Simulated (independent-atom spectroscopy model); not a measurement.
k-ratios are calculated against notional pure-element standards by Monte Carlo with 8000 tracks; absorption is included, secondary fluorescence is not, and H to Be give no line.

Problem. At 10 keV and take-off angle 52.5° a compound of density 10.193 g/cm³ gives the k-ratios Sb Lα 0.512, Ru Lα 0.462. It holds only these elements. What is its simplest formula?

Solution. The composition follows by iterating the matrix correction: SbRu, with mass fractions Sb 54.6 %, Ru 45.4 %. The matrix corrections, mass fraction over k-ratio, are Sb 1.07, Ru 0.98; the escaping fractions of the generated X-rays are Sb 0.92, Ru 0.92.

Run: 0.41 s of CPU time on 1 thread of Intel(R) Xeon(R) Processor @ 2.60GHz (shared host), peak memory 0.87 GiB. The time includes the standards where they had not yet been cached.
